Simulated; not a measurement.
Relaxed Rb$_{2}$O (anti-fluorite):

```
CELL_PARAMETERS angstrom
      2.38578     1.37743     3.89718
     -2.38578     1.37743     3.89718
      0.00000    -2.75486     3.89718
ATOMIC_POSITIONS crystal
  Rb 0.25001 0.25001 0.25001
  Rb 0.74999 0.74999 0.74999
  O  0.00000 0.00000 0.00000
```

In each cell atom 3 (O, nearest neighbour Rb at 2.922 Å; its periodic images, 4.8 Å or more away, move with it) moves by s·(0.000, 0.943, -0.333) (towards the nearest neighbour), the rest being held.

Calculation: r2SCAN (plane waves to 500 eV, PAW, scalar-relativistic). k mesh 7×7×7 (Γ-centred), Fermi-Dirac smearing 0.05 eV. Energies are smeared free energies. Compression counts positive. F∥ is the force on the atom along that direction. Rb2O was relaxed with its symmetry unable to fall. The relaxation of Rb2O began in R-3m and ended in this group. ΔE is measured from the undisplaced structure.

```csv
s (Å),ΔE (meV/cell),P (GPa),F∥ (eV/Å)
-0.290,78.0,0.66,0.581
-0.232,48.5,0.42,0.439
-0.174,26.7,0.23,0.315
-0.116,11.7,0.10,0.204
-0.058,2.9,0.02,0.100
0.000,0.0,0.00,0.000
0.058,2.9,0.02,-0.100
0.116,11.7,0.10,-0.204
0.174,26.7,0.23,-0.315
0.232,48.5,0.42,-0.439
0.290,78.0,0.66,-0.581
```

Derived quantities:

| Quantity | Value |
|---|---|
| Energy at s = 0.290 Å | 78.0 meV/cell |
| Force along the line at s = -0.290 Å | 0.581 eV/Å |
| Symmetry of the curve | even: the same for both signs |
| Shape of the curve | a single well with its minimum at or next to zero displacement |
| Force constant k = d²E/ds² at s = 0 (finite differences) | 1.71 eV/Å² |
| Harmonic estimate at the end of the scan | ½ks² = 71.9 meV/cell against the computed 78.0 meV/cell, so the well is stiffer than harmonic there |

The 11 points together took about 5 core-minutes (a rough figure).

(A displaced cell: forces are minus the slopes of the energy, force constants its curvatures, and phonons follow from these.)
